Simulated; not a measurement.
A plane-wave DFT run (scalar-relativistic PAW potentials unless the input names others): input and command.

```yaml
crystal:
  lattice:
    - [5.188894548, 0.0, 0.0]
    - [0.0, 5.188894548, 0.0]
    - [0.0, 0.0, 7.901371579]
  atoms:
    - { symbol: Ba, position: [0.5, 0.5, 0.5] }
    - { symbol: In, position: [0.5, 0.0, 0.0] }
    - { symbol: In, position: [0.0, 0.5, 0.0] }
    - { symbol: In, position: [0.0, 0.0, 0.3300049506] }
    - { symbol: In, position: [0.0, 0.0, 0.6699950494] }
    - { symbol: Ir, position: [0.0, 0.0, 0.0] }
basis:
  ecutwfc: 420
kpoints:
  mp_grid: { grid: [8, 8, 6] }
hamiltonian:
  xc: pbe
scf:
  occupations: { method: fermi_dirac, width: 0.3 }
  n_extra_bands: 0
  max_iter: 100
output:
  forces: true
  eigenvalues: true
  stress: true
```

```bash
dft run input.yaml --threads 1 --pin off --max-ram 2560MiB --backend cpu --events-out ev --progress --plain --runs-dir out
```

What is wrong with this input?

The program refuses it, because of too few bands (scf.n_extra_bands: not typed → 0). Also changed, but not at fault: scf.occupations: {"method": "gaussian", "width": 0.1} → {"method": "fermi_dirac", "width": 0.3}. With the sound run's settings it is accepted.

Abridged log:
```
Error: inconsistent input (scf.n_extra_bands, scf.occupations.method): n_bands = 40 leaves no empty band above the 40 bands per channel that the deck's 79 electrons occupy, and the occupations search for the Fermi level (a smearing at a finite width, or tetrahedra): a level found among occupied bands alone can fill a metal as an insulator; raise scf.n_extra_bands until at least 41 bands are solved (omitted, it auto-derives to 54) (see scf.n_extra_bands in the input reference)
```